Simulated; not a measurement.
Input:

Input:
```yaml
crystal:
  lattice:
    - [4.0192067336, 0.0, 0.0]
    - [0.0, 4.0192067336, 0.0]
    - [0.0, 0.0, 4.0192067336]
  atoms:
    - { symbol: Ba, position: [0.5, 0.5, 0.5] }
    - { symbol: Ti, position: [0.0, 0.0, 0.0] }
    - { symbol: O, position: [0.5, 0.0, 0.0] }
    - { symbol: O, position: [0.0, 0.5, 0.0] }
    - { symbol: O, position: [0.0, 0.0, 0.5] }
kpoints:
  mp_grid: { grid: [7, 7, 7] }
basis: { xc_grid: 2 }
hamiltonian:
  xc: pbe
  pseudopotentials: { paw: { folder: ./paw }, kind: paw }
scf:
  occupations: { method: gaussian, width: 0.01 }
relax:
  f_tol: 0.01
  max_steps: 60
  cell: { stress_tol: 0.015 }
output: { eigenvalues: true }
```

Output (shortened):

```
Pseudopotential: Ba, paw, valence charge 10
Pseudopotential: Ti, paw, valence charge 12
Pseudopotential: O, paw, valence charge 6
Functional definition: PBE
Crystal: 5 atoms, lattice volume = 64.926 Å³
Basis set: ecut = 420 eV, 1309 PW (Γ), exchange–correlation on 54×54×54 points (8 copies of the dense FFT grid, shifted against one another)
Bands: 25, of which v1, the nominal top of the filled ones, is band 20 counted from 1 (19 counted from 0)
Symmetry: 48 space group operations
Space group: Pm-3m (ITA 221), of the structure as read, at distance tolerance 4.0e-5 Å
k-points: 20 of 343
SCF iter   1: F=—  HF=-10160.075685 eV  |F-HF|=—  |Δ(HF+E_count)|=         —  Δρ=5.10e-2  dr2=2.07e0  ethr=3.10e-3  ⟨swp⟩=7.8  Hψ=2508  notcnv=0
preconditioner: auto → Resta (q_TF=auto, 2.517 Å⁻¹)
SCF iter   2: F=—  HF=-10159.825820 eV  |F-HF|=—  |Δ(HF+E_count)|=   2.50e-1  Δρ=2.74e-2  dr2=7.51e-1  ethr=3.10e-3  ⟨swp⟩=2.4  Hψ=901  notcnv=0  defer=20
SCF iter   3: F=—  HF=-10159.739230 eV  |F-HF|=—  |Δ(HF+E_count)|=   8.66e-2  Δρ=7.92e-3  dr2=3.95e-2  ethr=1.88e-3  ⟨swp⟩=2.2  Hψ=854  notcnv=0  defer=20
SCF iter   4: F=—  HF=-10159.734576 eV  |F-HF|=—  |Δ(HF+E_count)|=   4.65e-3  Δρ=2.11e-3  dr2=2.22e-3  ethr=9.87e-5  ⟨swp⟩=2.2  Hψ=867  notcnv=0  defer=20
SCF iter   5: F=—  HF=-10159.735741 eV  |F-HF|=—  |Δ(HF+E_count)|=   1.16e-3  Δρ=4.67e-4  dr2=1.16e-4  ethr=5.55e-6  ⟨swp⟩=2.0  Hψ=824  notcnv=0  defer=20
SCF iter   6: F=—  HF=-10159.735791 eV  |F-HF|=—  |Δ(HF+E_count)|=   4.97e-5  Δρ=8.27e-5  dr2=4.50e-6  ethr=2.91e-7  ⟨swp⟩=2.0  Hψ=825  notcnv=0  defer=20
SCF iter   7: F=—  HF=-10159.736568 eV  |F-HF|=—  |Δ(HF+E_count)|=   7.77e-4  Δρ=3.10e-5  dr2=2.72e-7  ethr=1.12e-8  ⟨swp⟩=2.2  Hψ=906  notcnv=0  defer=20
SCF iter   8: F=-10159.736568 eV  HF=-10159.736568 eV  |F-HF|=1.02e-8  |Δ(HF+E_count)|=   2.85e-7  Δρ=4.32e-6  dr2=1.22e-8  ethr=2.50e-10  ⟨swp⟩=9.7  Hψ=2193  notcnv=0
SCF 1 converged in 8 iterations: F = -10159.736568 eV  dr2 = 1.22e-8
relax step   1: F+E_penalty+E_count = -10159.73656787 eV  Δ(F+E_penalty+E_count) = +0.000e0 eV  max|allowed force component| = 0.0 eV/Å  Δτ_max = 0.0000 Å  P = +0.031 GPa  Ω = 64.926 Å³  (8 SCF iters, dr2 threshold 1.00e-7 eV, accepted)
Crystal: 5 atoms, lattice volume = 64.939 Å³
iter 1 solved again at ethr=3.59e-9 eV; its pass at ethr=3.10e-3 eV (dr2=1.43e-6 eV) is discarded
SCF iter   1: F=—  HF=-10159.735757 eV  |F-HF|=—  |Δ(HF+E_count)|=         —  Δρ=5.23e-5  dr2=1.40e-6  ethr=3.59e-9  ⟨swp⟩=2.8  Hψ=2448  notcnv=0
preconditioner: auto → Resta (q_TF=auto, 2.517 Å⁻¹)
SCF iter   2: F=—  HF=-10159.736538 eV  |F-HF|=—  |Δ(HF+E_count)|=   7.81e-4  Δρ=9.85e-6  dr2=2.31e-8  ethr=3.51e-9  ⟨swp⟩=2.2  Hψ=927  notcnv=0
SCF iter   3: F=—  HF=-10159.736538 eV  |F-HF|=—  |Δ(HF+E_count)|=   1.23e-8  Δρ=6.02e-6  dr2=9.45e-9  ethr=5.77e-11  ⟨swp⟩=1.1  Hψ=518  notcnv=0
iter 4 did not close the SCF: its close was put off for the readings that it lacked (scf_convergence_deferred on its scf_iter line)
SCF iter   4: F=-10159.736538 eV  HF=-10159.736538 eV  |F-HF|=5.82e-11  |Δ(HF+E_count)|=   7.61e-9  Δρ=7.37e-7  dr2=2.67e-10  ethr=2.36e-11  ⟨swp⟩=3.0  Hψ=1021  notcnv=0
iter 5 did not close the SCF: its close was put off for the readings that it lacked (scf_convergence_deferred on its scf_iter line)
SCF iter   5: F=-10159.736538 eV  HF=-10159.736538 eV  |F-HF|=1.46e-11  |Δ(HF+E_count)|=  1.06e-10  Δρ=4.97e-7  dr2=1.10e-10  ethr=1.00e-12  ⟨swp⟩=1.1  Hψ=512  notcnv=0
SCF iter   6: F=-10159.736538 eV  HF=-10159.736538 eV  |F-HF|=1.09e-11  |Δ(HF+E_count)|=  3.09e-11  Δρ=2.02e-7  dr2=1.57e-11  ethr=1.00e-12  ⟨swp⟩=2.0  Hψ=1212  notcnv=0
SCF 2 converged in 6 iterations: F = -10159.736538 eV  dr2 = 1.57e-11
relax step   2: F+E_penalty+E_count = -10159.73653808 eV  Δ(F+E_penalty+E_count) = +2.980e-5 eV  max|allowed force component| = 0.0 eV/Å  Δτ_max = 0.0000 Å  P = -0.002 GPa  Ω = 64.939 Å³  energy of the carried Pulay correction = -3.096e-5 eV  (6 SCF iters, …
Crystal: 5 atoms, lattice volume = 64.939 Å³
iter 1 solved again at ethr=2.33e-8 eV; its pass at ethr=3.10e-3 eV (dr2=9.33e-6 eV) is discarded
SCF iter   1: F=—  HF=-10159.735759 eV  |F-HF|=—  |Δ(HF+E_count)|=         —  Δρ=3.14e-5  dr2=3.90e-7  ethr=2.33e-8  ⟨swp⟩=3.7  Hψ=3751  notcnv=0
preconditioner: auto → Resta (q_TF=auto, 2.517 Å⁻¹)
SCF iter   2: F=—  HF=-10159.736538 eV  |F-HF|=—  |Δ(HF+E_count)|=   7.80e-4  Δρ=1.43e-5  dr2=7.44e-8  ethr=9.75e-10  ⟨swp⟩=2.2  Hψ=937  notcnv=0
SCF iter   3: F=—  HF=-10159.736538 eV  |F-HF|=—  |Δ(HF+E_count)|=   2.38e-9  Δρ=9.47e-6  dr2=3.29e-8  ethr=1.86e-10  ⟨swp⟩=1.0  Hψ=500  notcnv=0
SCF iter   4: F=—  HF=-10159.736538 eV  |F-HF|=—  |Δ(HF+E_count)|=   2.18e-9  Δρ=5.98e-6  dr2=1.38e-8  ethr=8.21e-11  ⟨swp⟩=1.0  Hψ=500  notcnv=0
SCF iter   5: F=—  HF=-10159.736538 eV  |F-HF|=—  |Δ(HF+E_count)|=  6.49e-10  Δρ=4.46e-6  dr2=7.86e-9  ethr=3.45e-11  ⟨swp⟩=1.0  Hψ=500  notcnv=0
SCF iter   6: F=—  HF=-10159.736538 eV  |F-HF|=—  |Δ(HF+E_count)|=  2.47e-10  Δρ=3.64e-6  dr2=5.22e-9  ethr=1.96e-11  ⟨swp⟩=1.0  Hψ=500  notcnv=0
SCF iter   7: F=—  HF=-10159.736538 eV  |F-HF|=—  |Δ(HF+E_count)|=  2.96e-10  Δρ=2.27e-6  dr2=2.05e-9  ethr=1.31e-11  ⟨swp⟩=1.0  Hψ=500  notcnv=0
SCF iter   8: F=—  HF=-10159.736538 eV  |F-HF|=—  |Δ(HF+E_count)|=  1.46e-10  Δρ=9.88e-7  dr2=3.89e-10  ethr=5.12e-12  ⟨swp⟩=1.0  Hψ=500  notcnv=0
SCF iter  10: F=-10159.736538 eV  HF=-10159.736538 eV  |F-HF|=0.00e0  |Δ(HF+E_count)|=  5.46e-12  Δρ=1.99e-8  dr2=1.25e-13  ethr=1.00e-12  ⟨swp⟩=4.0  Hψ=2021  notcnv=0
SCF 3 converged in 10 iterations: F = -10159.736538 eV  dr2 = 1.25e-13
relax step   3: F+E_penalty+E_count = -10159.73653808 eV  Δ(F+E_penalty+E_count) = -1.091e-11 eV  max|allowed force component| = 0.0 eV/Å  Δτ_max = 0.0000 Å  P = -0.001 GPa  Ω = 64.939 Å³  stress off target by 1.41e-3 GPa  SCF on the basis re-selected at this …
basis re-selected at this cell: Δ(F+E_penalty+E_count) = -1.091e-11 eV, ΔP = +0.001 GPa vs the last step
the relaxation is at rest under the 48 symmetry operations that the run kept from its start: a minimum is not shown …
SCF converged after 10 iterations
Free energy (F): -10159.736538 eV
Harris-Foulkes:  -10159.736538 eV  (|F-HF|=0.00e0)
Internal energy: -10159.736538 eV  (E = F + TS)
E sigma→0 (E₀):  -10159.736538 eV
Fermi energy:    10.956206 eV
--- Per-component energies (eV) ---
  E_band       = -148.775515
  E_kinetic    = 945.141977
  E_local      = -2188.026828  (includes V_loc(G=0)·N_el)
  E_nonlocal   = 306.960152
  E_hartree    = 839.740373
  E_xc         = -532.488824
  E_vxc        = -552.148959  (∫ρ·V_xc dr)
  E_paw        = -6722.106029  (= ΣΔE_a)
  E_vpaw       = -340.184765  (= ΣTr[D̂ρ^β])
  E_aug_tail   = 0.002153  (compensation charges beyond the density's cutoff)
  E_ewald      = -2808.959511
  E_smearing   =  0.000000  (= −TS)
  E_closure    = 0.000000  (closes the sum)
  Σ components = -10159.736538   (vs F -10159.736538, Δ=0.00e0)
  [band-id]    e_kinetic+e_local+e_nonlocal+2·e_hartree+e_vxc+e_vpaw+e_augmentation_tail = -148.775524   (vs E_band -148.775515, Δ=-8.82e-6)
--- Forces (eV/Å), atoms counted from 1 ---
  atom   1  Ba     0.00000000     0.00000000     0.00000000
  atom   2  Ti     0.00000000     0.00000000     0.00000000
  atom   3  O      0.00000000     0.00000000     0.00000000
  atom   4  O      0.00000000     0.00000000     0.00000000
  atom   5  O      0.00000000     0.00000000     0.00000000
  max |Σ_I F_I| component: 0.0 eV/Å
--- Stress (GPa, compression-positive) ---
       -0.001408       0.000000       0.000000
        0.000000      -0.001408       0.000000
        0.000000       0.000000      -0.001408
  P = ⅓ Tr σ = -0.0014 GPa (-0.014 kbar)
--- Band table (eV; the first three rows and the last of 20) ---
  k-point 0: bands = ["-46.5015", "-22.7225", "-22.7225", "-22.7225", "-14.5756", "-6.7157", "-6.0481", "-6.0481", "0.2378", "0.2378", "0.2378", "7.8242", "7.8242", "7.8242", "9.0064", "9.0064", "9.0064", "9.9787", "9.9787", "9.9787", "11.8795", "11.8795", …
  k-point 1: bands = ["-46.5014", "-22.7315", "-22.7222", "-22.7222", "-14.5548", "-6.7252", "-6.0423", "-6.0320", "0.2677", "0.2677", "0.3128", "7.5021", "7.7729", "7.7729", "8.7966", "8.7966", "8.8479", "9.4953", "9.8378", "9.8378", "11.9020", "12.2662", …
  k-point 2: bands = ["-46.5012", "-22.7515", "-22.7213", "-22.7213", "-14.5071", "-6.8068", "-6.0293", "-5.9227", "0.3368", "0.3368", "0.4788", "6.7935", "7.6060", "7.6060", "8.4716", "8.4716", "8.5293", "8.7313", "9.6012", "9.6012", "11.9538", "12.9825", …
  k-point 19: bands = ["-46.4999", "-22.7622", "-22.7621", "-22.7621", "-14.3350", "-5.9199", "-5.8422", "-5.8422", "-0.3852", "-0.3852", "-0.2814", "5.7996", "6.4040", "6.4040", "7.5654", "7.7401", "7.7401", "9.9579", "9.9579", "10.0329", "14.1305", …
--- Relaxed structure (2 steps of the walk, 2 accepted, 1 SCFs on fresh bases) ---
  F+E_penalty+E_count = -10159.73653808 eV   max|allowed force component| = 0.0 eV/Å   (the final SCF, on the basis selected at the relaxed cell)
  cell:  # Å, volume = 64.9392 Å³
    - [4.019472407780176, 0.0, 0.0]
    - [0.0, 4.019472407780176, 0.0]
    - [0.0, 0.0, 4.019472407780176]
  atoms:
    - { symbol: Ba, position: [0.5, 0.5, 0.5] }
    - { symbol: Ti, position: [0.0, 5.849384859929304e-40, -1.949794953309768e-40] }
    - { symbol: O, position: [0.5, -3.899589906619535e-40, 5.3619361216018616e-40] }
    - { symbol: O, position: [0.0, 0.5, 5.3619361216018616e-40] }
    - { symbol: O, position: [0.0, 0.0, 0.5] }
```

Cost: very roughly 6 core-seconds on shared cores.

This is a known high-temperature phase of the composition, computed here at zero pressure and temperature. The PBE relaxation kept the symmetry of its start; whether a distortion lowers the energy is not shown. The run is not spin-polarised. Scalar-relativistic: spin–orbit coupling is off unless named, which matters more the heavier the elements.

Potentials: the earlier of the program's two PAW sets.

The program is a plane-wave DFT code.
